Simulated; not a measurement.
Given:

Pb$_{2}$SeS:
```yaml
crystal:
  lattice:
    - [2.12218, 1.22524, 6.92919]
    - [-2.12218, 1.22524, 6.92919]
    - [0.00000, -2.45048, 6.92919]
  atoms:
    - { symbol: Pb, position: [0.75326, 0.75326, 0.75326] }
    - { symbol: Pb, position: [0.24674, 0.24674, 0.24674] }
    - { symbol: Se, position: [0.00000, 0.00000, 0.00000] }
    - { symbol: S, position: [0.50000, 0.50000, 0.50000] }
```

This is the PBEsol-relaxed structure.

Problem. All from the unnamed program at the PBEsol level (PAW), unless another level is named. Give the Bader charges.

Solution. Pb +0.90, Se -0.85, S -0.96 e.

Problem. Next, the Born charges (a third of the trace)?

Solution. Pb +4.62, Se -4.42, S -4.82 e.

Problem. Next, the electronic dielectric constant ε∞ (DFPT)?

Solution. 22.4 (xx = yy), 22.4 (zz).

Space group R-3m. The first step of the workflow began from a Materials Project structure, measured or hypothetical; the Crystallography Open Database copy checked does not list it. Whether it is the stable phase at ambient conditions was not checked. Symmetry was held in the PBEsol relaxation; whether a distortion lowers the energy is not shown. Spin–orbit coupling is left out wherever it is not named.

Potentials: the later of the program's two PAW sets.
